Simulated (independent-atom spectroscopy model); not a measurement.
**Microprobe k-ratios of YbB₆**

Material: YbB₆, density 5.55 g/cm³ (from a cell in the Crystallography Open Database). k-ratios are calculated against notional pure-element standards by Monte Carlo with 8000 tracks; absorption is included, secondary fluorescence is not, and H to Be give no line. Absorption of lines under 1 keV comes from tables that are poor there, so their k-ratios are uncertain by tens of per cent; lines near an edge of the matrix are ill-defined too.

Beam 15 keV at normal incidence, take-off angle 40°.

| line | mass share (%) | k-ratio | k / mass fraction | escaping fraction | mean depth (nm) |
| --- | --- | --- | --- | --- | --- |
| Yb Lα | 72.7 | 0.612 | 0.84 | 0.98 | 210 |
| B Kα | 27.3 | 0.128 | 0.47 | 0.10 | 340 |

Run: 0.63 s of CPU time on 1 thread of Intel(R) Xeon(R) Processor @ 2.60GHz (shared host), peak memory 0.87 GiB. The time includes the standards where they had not yet been cached.
